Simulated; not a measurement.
Hf₂CO₂:
```xyz
5
Lattice="3.2742 0.0000 0.0000 -1.6371 2.8355 0.0000 0.0000 0.0000 36.0000" Properties=species:S:1:pos:R:3 pbc="T T F"
O      0.0000     1.8904    15.6868
Hf     1.6371     0.9452    16.6209
C      0.0000     0.0000    18.0000
Hf     0.0000     1.8904    19.3791
O      1.6371     0.9452    20.3132
```
The layer is periodic in x and y and isolated along z.

Relaxed with PBE. Special points in fractions of this cell's reciprocal vectors: Γ (0.000, 0.000, 0.000); M (0.500, 0.000, 0.000); K (0.333, 0.333, 0.000).

Task: List the band energies nearest the valence-band maximum at these points for plane-wave PAW PBE with spin–orbit coupling.

Result: In eV from the valence-band maximum; about four levels below and three above (degenerate sets whole), none deeper than 8.9 eV; points with the same levels are listed once.

| k | below | above |
|---|---|---|
| Γ | -0.08 -0.08 0.00 0.00 | 2.14 2.14 2.20 2.20 |
| M | -1.54 -1.54 -1.14 -1.14 | 0.95 0.95 3.47 3.47 |
| K | -2.47 -2.47 -2.33 -2.33 | 2.53 2.53 3.50 3.50 3.51 3.51 |

Space group P-3m1 (M2XT2 MXene (fcc sites)-type). The layer was typed in or built on a layer type; whether it exists free-standing was not checked. The PBE relaxation kept the symmetry of its start; whether a distortion lowers the energy is not shown. The run is not spin-polarised.

Potentials: the later of the program's two PAW sets.
